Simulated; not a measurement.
Consider the following.

MnO2:
```yaml
crystal:
  lattice:
    - [6.78480, 1.42427, 0.00000]
    - [-6.78480, 1.42427, 0.00000]
    - [-6.48355, 0.00000, 6.92359]
  atoms:
    - { symbol: Mn, position: [0.16433, 0.83567, 0.81967], spin: 2.8 }
    - { symbol: Mn, position: [0.64827, 0.35173, 0.47799], spin: -2.8 }
    - { symbol: Mn, position: [0.83567, 0.16433, 0.18033], spin: -2.8 }
    - { symbol: Mn, position: [0.35173, 0.64827, 0.52201], spin: 2.8 }
    - { symbol: O, position: [0.79055, 0.20945, 0.94128], spin: 0.0 }
    - { symbol: O, position: [0.16112, 0.83888, 0.35979] }
    - { symbol: O, position: [0.20945, 0.79055, 0.05872], spin: 0.0 }
    - { symbol: O, position: [0.83888, 0.16112, 0.64021] }
    - { symbol: O, position: [0.54175, 0.45825, 0.72021], spin: 0.1 }
    - { symbol: O, position: [0.14938, 0.85062, 0.60834], spin: 0.0 }
    - { symbol: O, position: [0.45825, 0.54175, 0.27979], spin: -0.1 }
    - { symbol: O, position: [0.85062, 0.14938, 0.39166], spin: 0.0 }
```

This is the r²SCAN-relaxed structure. Cartesian axes are those of the cell as given.

Q: All from r²SCAN in a plane-wave PAW code, unless another level is named. Estimate the electron effective mass.

A: 3.4, 5.9, 7.9 mₑ (principal values).

Q: And the band gap?

A: 1.92 eV (indirect).

Q: Next, the hole effective mass?

A: 1.5, 3.0, 4.1 mₑ (principal values).

Q: And the formation energy from the elements (no fitted shifts)?

A: -1.96 eV/atom.

Q: What about the valence-band maximum?

A: at A (k = 0.000, 0.000, 0.500).

Q: What about the weight of the valence-edge state by species (Voronoi cells)?

A: O 64 %, Mn 36 %.

Space group C2/m. The workflow started from an entry of the Crystallography Open Database (COD), which files this formula under 4 space groups. It is not the phase usual at ambient conditions (space group No. 136). The cell was relaxed with r²SCAN under the symmetry of its start, as lowered by the spin order; its stability against distortions is not shown here. Spin order of the final state: antiferromagnetic, chosen from 2 collinear starts compared on coarse meshes (ties went to the first, and starts can fall back to one state), not a proven ground state. The program gave a warning on the electronic state, which may not be the lowest. No Hubbard U is applied. The references are the lowest solids computed at this level, not always the standard phases (solids in place of the gases). The manganese reference at this level is an antiferromagnetic Cmcm phase, not α-Mn (plain r²SCAN puts it about 0.13 eV/atom below the α-Mn state found).

Potentials: the later of the program's two PAW sets.
